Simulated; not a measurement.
How far is this TiGe2 from the hull?

Theory: DFT PBE, scalar-relativistic, plane waves, PAW. Settings: cutoff 420 eV, Γ-centred meshes spaced at most about 0.3 Å⁻¹, and about 0.25 Å⁻¹ or finer for metals (2π included), Gaussian smearing. No spin polarisation.

Energies over the elements count from the elements' standard structures at the same level, with no fitted energy shifts.

Temperature and zero-point effects are left out.

The competitors are the elements and 6 reference phases of this chemical system (from databases or known types: Ti3Ge, Ti5Ge3, Ti5Ge4, Ti6Ge5, TiGe, TiGe2), relaxed at the same level; other known phases may be missing.

The candidate was reached from: Ga2Cu type (P4/mmm).

```
CELL_PARAMETERS angstrom
2.89919 0.00000 0.00000
0.00000 2.89919 0.00000
0.00000 0.00000 6.16963
ATOMIC_POSITIONS crystal
Ti 0.00000 0.00000 0.00000
Ge 0.50000 0.50000 0.29698
Ge 0.50000 0.50000 0.70302
```

Question: Where does it stand against these competitors?

Answer: Not the lowest form: another structure of the same formula lies lower. Its formation energy is -0.315 eV/atom. The lowest competing phase at this composition is this:

| phase | space group | source | share of atoms | ΔE_f (eV/atom) |
| --- | --- | --- | --- | --- |
| TiGe2 | Fddd (No. 70) | COD | 1.0000 | -0.424 |

The candidate lies 109 meV/atom above this phase. The candidate matches no cell in the subsets of the Crystallography Open Database and the Materials Project at hand. It is metastable at best. Whether it is a true minimum wasn't tested by phonons. It holds Ge–Ge pairs (shortest 2.51 Å).
